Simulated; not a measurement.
Input:

ZnInGaO$_{4}$:
```cif
data_Ga3In3O12Zn3
_chemical_formula_sum 'Zn3 In3 Ga3 O12'
_space_group_name_H-M_alt 'R3m :H'
_space_group_IT_number 160
_space_group_name_Hall 'R 3 -2"'
_cell_length_a 3.31510
_cell_length_b 3.31510
_cell_length_c 25.75236
_cell_angle_alpha 90.000
_cell_angle_beta 90.000
_cell_angle_gamma 120.000
loop_
_atom_site_label
_atom_site_type_symbol
_atom_site_symmetry_multiplicity
_atom_site_Wyckoff_symbol
_atom_site_fract_x
_atom_site_fract_y
_atom_site_fract_z
_atom_site_occupancy
Zn1 Zn 3 a 0.00000 0.00000 0.78131 1
In1 In 3 a 0.00000 0.00000 0.99705 1
Ga1 Ga 3 a 0.00000 0.00000 0.21287 1
O1 O 3 a 0.00000 0.00000 0.70489 1
O2 O 3 a 0.00000 0.00000 0.28876 1
O3 O 3 a 0.00000 0.00000 0.87883 1
O4 O 3 a 0.00000 0.00000 0.13628 1
```
(The calculation used a cell of 7 atoms; values per cell refer to that cell.)

This is the PBEsol-relaxed structure.

Problem. All from PBEsol in a plane-wave PAW code, unless another level is named. Give the Born charges (a third of the trace).

Solution. Zn +2.19, In +3.20, Ga +3.04, O -2.12 to -2.08 e.

Problem. What about the electronic dielectric constant ε∞ (DFPT)?

Solution. 4.63 (xx = yy), 4.61 (zz).

Problem. Predict the static dielectric constant ε0 (ions relaxed, cell fixed).

Solution. 10.2 (xx = yy), 14.2 (zz).

The PBEsol relaxation kept the symmetry of its start. Spin–orbit coupling is left out wherever it is not named.

Potentials: the earlier of the program's two PAW sets. The files were generated under PBE; for other functionals the program regenerates the frozen cores, and for LDA and PBEsol the local potential too.
